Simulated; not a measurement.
A: KF (rock salt), a = b = c = 5.421 Å, α = β = γ = 90.00°
B: hypothetical PbTe (zinc blende), a = b = c = 7.335 Å, α = β = γ = 90.00°
C: GaN (zinc blende), a = 4.5485 Å, b = 4.5485 Å, c = 4.5485 Å, α = 90.00°, β = 90.00°, γ = 90.00°
D: Mg₂Ge (anti-fluorite), a = b = c = 6.4212 Å, α = β = γ = 90.00°

Scan: energy over volume and axial ratio (atoms clamped). One method and one kind of scan serve all of them; meshes and ranges differ. All were relaxed with their symmetry unable to fall. PbTe was placed on the zincblende prototype; in this space group it isn't among the measured cells at hand, so it is a hypothetical phase, unless it forms under other conditions; the measured ambient cells at hand have space group No. 225. Spin-orbit coupling is left out.

Task: Order them by shear modulus C′ = (C11 − C12)/2 (fitted) (highest first) at the level PBE (plane waves to 420 eV, PAW, scalar-relativistic).

Result: C (61 GPa), D (43 GPa), A (22 GPa), B (2 GPa)

(Under strain, the slope of the energy per volume gives the stress and its curvature an elastic modulus.)
